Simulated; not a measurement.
TaAlO$_{4}$ in the program, vacancy hop by nudged elastic band

Launch command:

```bash
dft run input.yaml --threads 4 --pin off --max-ram 8192MiB --backend cpu --events-out ev --progress --plain --runs-dir out
```

input.yaml:

```yaml
crystal:
  lattice:
    - [3.1e-07, 7.658142, 1.0e-07]
    - [6.15277792, -1.91453575, -2.0e-08]
    - [1.992618, 0.0, -6.22867]
  atoms:
    - { symbol: Ta, position: [0.05469004, 0.20567405, 0.77152972] }
    - { symbol: Ta, position: [0.44689298, 0.79163399, 0.22827091] }
    - { symbol: Al, position: [0.09897816, 0.39792155, 0.17747906] }
    - { symbol: O, position: [0.0707057, 0.28071721, 0.47663445] }
    - { symbol: O, position: [0.42805053, 0.71421728, 0.5228484] }
    - { symbol: O, position: [0.1315326, 0.5235729, 0.86083452] }
    - { symbol: O, position: [0.36734319, 0.47320677, 0.13974475] }
    - { symbol: O, position: [0.02877902, 0.11811176, 0.13206813] }
    - { symbol: O, position: [0.47352396, 0.88480583, 0.86868129] }
    - { symbol: O, position: [0.32579527, 0.28176705, 0.7993942] }
    - { symbol: O, position: [0.18200095, 0.72193639, 0.19662342] }
    - { symbol: Ta, position: [0.55163451, 0.20854304, 0.77182183] }
    - { symbol: Ta, position: [0.95013047, 0.78760759, 0.23014113] }
    - { symbol: Al, position: [0.60012722, 0.39700132, 0.1833255] }
    - { symbol: Al, position: [0.90197275, 0.59932753, 0.8178698] }
    - { symbol: O, position: [0.57257343, 0.27986785, 0.48154109] }
    - { symbol: O, position: [0.93210675, 0.72423663, 0.52293535] }
    - { symbol: O, position: [0.62730587, 0.51898461, 0.85600675] }
    - { symbol: O, position: [0.86982891, 0.47792887, 0.13474926] }
    - { symbol: O, position: [0.52874731, 0.11420593, 0.14123904] }
    - { symbol: O, position: [0.96882734, 0.88335, 0.86282138] }
    - { symbol: O, position: [0.8204669, 0.28263647, 0.79771572] }
    - { symbol: O, position: [0.68034309, 0.72445935, 0.20088964] }
kpoints:
  mp_grid: { grid: [2, 3, 2] }
magnetization:
  spin_polarized: false
scf:
  occupations: { method: gaussian, width: 0.1 }
hamiltonian:
  pseudopotentials: { kind: paw }
  xc: pbe
basis:
  ecutwfc: 420
neb:
  images: 3
  relax_end_points: true
  climbing: true
  f_tol: 0.1
  max_iterations: 40
  order_check: false
  final_atoms:
    - { symbol: Ta, position: [0.05469004, 0.20567405, 0.77152972] }
    - { symbol: Ta, position: [0.44689298, 0.79163399, 0.22827091] }
    - { symbol: Al, position: [0.39900436, 0.60593327, -0.18276853] }
    - { symbol: O, position: [0.0707057, 0.28071721, 0.47663445] }
    - { symbol: O, position: [0.42805053, 0.71421728, 0.5228484] }
    - { symbol: O, position: [0.1315326, 0.5235729, 0.86083452] }
    - { symbol: O, position: [0.36734319, 0.47320677, 0.13974475] }
    - { symbol: O, position: [0.02877902, 0.11811176, 0.13206813] }
    - { symbol: O, position: [0.47352396, 0.88480583, 0.86868129] }
    - { symbol: O, position: [0.32579527, 0.28176705, 0.7993942] }
    - { symbol: O, position: [0.18200095, 0.72193639, 0.19662342] }
    - { symbol: Ta, position: [0.55163451, 0.20854304, 0.77182183] }
    - { symbol: Ta, position: [0.95013047, 0.78760759, 0.23014113] }
    - { symbol: Al, position: [0.60012722, 0.39700132, 0.1833255] }
    - { symbol: Al, position: [0.90197275, 0.59932753, 0.8178698] }
    - { symbol: O, position: [0.57257343, 0.27986785, 0.48154109] }
    - { symbol: O, position: [0.93210675, 0.72423663, 0.52293535] }
    - { symbol: O, position: [0.62730587, 0.51898461, 0.85600675] }
    - { symbol: O, position: [0.86982891, 0.47792887, 0.13474926] }
    - { symbol: O, position: [0.52874731, 0.11420593, 0.14123904] }
    - { symbol: O, position: [0.96882734, 0.88335, 0.86282138] }
    - { symbol: O, position: [0.8204669, 0.28263647, 0.79771572] }
    - { symbol: O, position: [0.68034309, 0.72445935, 0.20088964] }
```

Origin of the cell: a database entry, scaled a little.

The cell is 2×1×1 cells of TaAlO4 with one Al taken out; atom 3 (Al) hops into the empty site, 2.99 Å away before the end points are relaxed. All atoms were shaken by about 0.02 Å first.

Output (shortened):

```
Warning: neb: disabling space-group detection — the band's intermediate images generally break the endpoint symmetry, so no spatial operation reduces the k-mesh or symmetrises the density, ex […]
Pseudopotentials: kind: paw
Pseudopotential: Ta, paw, valence charge 13, recommended cutoff 420 eV (normal), Ta.paw
Pseudopotential: Al, paw, valence charge 3, recommended cutoff 420 eV (normal), Al.paw
Pseudopotential: O, paw, valence charge 6, recommended cutoff 420 eV (normal), O.paw
Functional definition: PBE
  exchange = pbe_x(kappa = kappa, mu = beta*pi^2/3)
  correlation = pbe_c(beta = beta)
parallel-image band execution: 3 concurrent image workers
NEB image 0
Crystal: 23 atoms, lattice volume = 293.488 Å³
Basis set: ecut = 420 eV, 5727 PW (Γ), exchange–correlation on 108×90×90 points (8 copies of the dense FFT grid, shifted against one another)
[… 9 lines left out …]
Initial density: superposition of atomic densities (neutral atoms: chi_scale 0, normalization atom), corrected by the library's trained network
Functional: x = pbe(κ = 0.804, μ = 0.219515), c = pbe(β = 0.066725)
SCF iter   1: F=—  HF=-50437.380237 eV  Δρ=2.18e-2  dr2=1.65e0  defer=122
SCF iter   2: F=—  HF=-50437.274112 eV  Δρ=1.67e-2  dr2=3.61e-1  defer=123
SCF iter   3: F=—  HF=-50437.254064 eV  Δρ=8.12e-3  dr2=2.59e-1  defer=123
[… 11 lines left out …]
SCF iter  15: F=—  HF=-50437.240584 eV  Δρ=1.22e-5  dr2=6.01e-7  defer=120
SCF iter  16: F=—  HF=-50437.240584 eV  Δρ=6.87e-6  dr2=2.00e-7  defer=120
SCF iter  17: F=-50437.240584 eV  HF=-50437.240584 eV  Δρ=2.69e-6  dr2=2.99e-8
NEB iter   1: max|band force component| = 9.638e0 eV/Å  barrier→ = 6.2218 eV  barrier← = 6.2217 eV  Δτ_max = 0.1559 Å  (83 SCF iters)
NEB iter   2: max|band force component| = 4.838e0 eV/Å  barrier→ = 3.8346 eV  barrier← = 3.8346 eV  Δτ_max = 0.1324 Å  (45 SCF iters)
NEB iter   3: max|band force component| = 1.506e0 eV/Å  barrier→ = 2.8648 eV  barrier← = 2.8648 eV  Δτ_max = 0.1025 Å  (45 SCF iters)
NEB iter   4: max|band force component| = 5.278e-1 eV/Å  barrier→ = 2.5968 eV  barrier← = 2.5968 eV  Δτ_max = 0.0604 Å  (41 SCF iters)
NEB iter   5: max|band force component| = 4.420e-1 eV/Å  barrier→ = 2.5165 eV  barrier← = 2.5165 eV  CI = image 2  Δτ_max = 0.0565 Å  (40 SCF iters)
NEB iter   6: max|band force component| = 4.299e-1 eV/Å  barrier→ = 2.4748 eV  barrier← = 2.4748 eV  CI = image 2  Δτ_max = 0.0728 Å  (37 SCF iters)
NEB iter   7: max|band force component| = 4.340e-1 eV/Å  barrier→ = 2.4057 eV  barrier← = 2.4057 eV  CI = image 2  Δτ_max = 0.1588 Å  (39 SCF iters)
NEB iter   8: max|band force component| = 6.279e-1 eV/Å  barrier→ = 2.2851 eV  barrier← = 2.2851 eV  CI = image 2  Δτ_max = 0.0796 Å  (42 SCF iters)
NEB iter   9: max|band force component| = 3.846e-1 eV/Å  barrier→ = 2.2169 eV  barrier← = 2.2168 eV  CI = image 2  Δτ_max = 0.0796 Å  (37 SCF iters)
NEB iter  10: max|band force component| = 2.801e-1 eV/Å  barrier→ = 2.1550 eV  barrier← = 2.1550 eV  CI = image 2  Δτ_max = 0.1237 Å  (35 SCF iters)
NEB iter  11: max|band force component| = 2.219e-1 eV/Å  barrier→ = 2.0768 eV  barrier← = 2.0768 eV  CI = image 2  Δτ_max = 0.0867 Å  (36 SCF iters)
NEB iter  12: max|band force component| = 1.679e-1 eV/Å  barrier→ = 2.0405 eV  barrier← = 2.0405 eV  CI = image 2  Δτ_max = 0.0534 Å  (35 SCF iters)
NEB iter  13: max|band force component| = 2.129e-1 eV/Å  barrier→ = 2.0303 eV  barrier← = 2.0303 eV  CI = image 2  Δτ_max = 0.0268 Å  (32 SCF iters)
NEB iter  14: max|band force component| = 7.360e-2 eV/Å  barrier→ = 2.0253 eV  barrier← = 2.0253 eV  CI = image 2  Δτ_max = 0.0158 Å  (34 SCF iters)
NEB iter  15: max|band force component| = 6.187e-2 eV/Å  barrier→ = 2.0230 eV  barrier← = 2.0230 eV  CI = image 2  Δτ_max = 0.0000 Å  (10 SCF iters)
--- NEB band (5 images, 15 band iterations, 591 SCF iterations, 266 more in tests of the images' electronic states and relaxations of end points) ---
  forward barrier  = 2.023017 eV
  backward barrier = 2.023002 eV
  lagrangian_above_aufbau_ev (what the smearing adds, to first order; not taken off the barriers): saddle image -0.023368 eV, end points -0.049870 and -0.049946 eV
  climbing image's point = of an order that was not read
  energies are F+E_penalty+E_count in eV, relative to image 0
  image     s (Å)  Δ vs image 0  max|band force component| (eV/Å)
      0    0.0000      0.000000                                 —
      1    1.3682      0.747202                          6.187e-2
  *   2    2.7413      2.023017                          5.703e-2
      3    4.1162      0.747223                          6.105e-2
      4    5.4858      0.000016                                 —
```

The converged band:

```json
{"image": "0", "path over all atoms (Å)": "0.00", "ΔF (eV)": "0.000", "Al x": "2.82", "y": "0.04", "z (Å)": "-1.12"}
{"image": "1", "path over all atoms (Å)": "1.37", "ΔF (eV)": "0.747", "Al x": "2.83", "y": "0.43", "z (Å)": "-0.90"}
{"image": "2", "path over all atoms (Å)": "2.74", "ΔF (eV)": "2.023", "Al x": "3.07", "y": "0.96", "z (Å)": "0.00"}
{"image": "3", "path over all atoms (Å)": "4.12", "ΔF (eV)": "0.747", "Al x": "3.32", "y": "1.49", "z (Å)": "0.90"}
{"image": "4", "path over all atoms (Å)": "5.49", "ΔF (eV)": "0.000", "Al x": "3.33", "y": "1.89", "z (Å)": "1.12"}
```

Highest image (2), forces in eV/Å:

```xyz
23
Lattice="0.000 7.658 0.000 6.153 -1.915 0.000 1.993 0.000 -6.229" Properties=species:S:1:pos:R:3:forces:R:3 pbc="T T T" image=2
Ta    2.787   -0.190   -4.593    0.039    0.013    0.039
Ta    5.355    2.114   -1.633   -0.038   -0.014   -0.037
Al    3.075    0.961    0.000   -0.002    0.000    0.001
O     2.690    0.073   -2.838   -0.013   -0.003    0.001
O     5.452    1.851   -3.388    0.012    0.004   -0.002
O     4.662   -0.483   -5.267    0.028   -0.045    0.017
O     3.480    2.407   -0.959   -0.027    0.045   -0.017
O     1.123    0.641   -0.764   -0.029    0.006    0.000
O     7.019    1.283   -5.462    0.029   -0.006    0.000
O     3.512    1.718   -5.166   -0.021    0.004   -0.010
O     4.630    0.205   -1.060    0.022   -0.004    0.010
Ta    2.726    3.692   -4.839    0.003    0.033    0.003
Ta    5.417    5.890   -1.387   -0.004   -0.033   -0.004
Al    2.631    3.938   -1.203    0.036   -0.028   -0.015
Al    5.512    5.643   -5.023   -0.036    0.028    0.016
O     2.620    3.646   -3.013   -0.005    0.004    0.014
O     5.522    5.936   -3.213    0.006   -0.004   -0.015
O     4.601    4.136   -5.251    0.037    0.000    0.000
O     3.541    5.446   -0.976   -0.036   -0.001   -0.001
O     0.912    3.664   -0.845    0.018    0.007    0.017
O     7.230    5.917   -5.381   -0.018   -0.007   -0.018
O     2.439    5.590   -4.832    0.015   -0.055    0.000
O     5.703    3.991   -1.394   -0.016    0.057    0.000
```

Barrier of this path: 2.02 eV forwards, 2.02 eV backwards, after 15 band iterations.

Caveats: no moments, though an odd count or open d shells may carry them; no spin-orbit coupling, though heavy elements are present; the k mesh is coarse if the cell is a metal; a small cell with a neutral vacancy and no spin, whose shape can make like sites unlike; the cell is held at a rescaled volume, and strain moves barriers; the hop was drawn among near neighbours and need not be the easiest path; few images and a loose tolerance, and neither the top nor the ends were tested for their order.

The run took 10 min on 4 threads of Arm Neoverse V1, with other jobs on the host, peak memory 1.7 GiB, from the program's own first density.
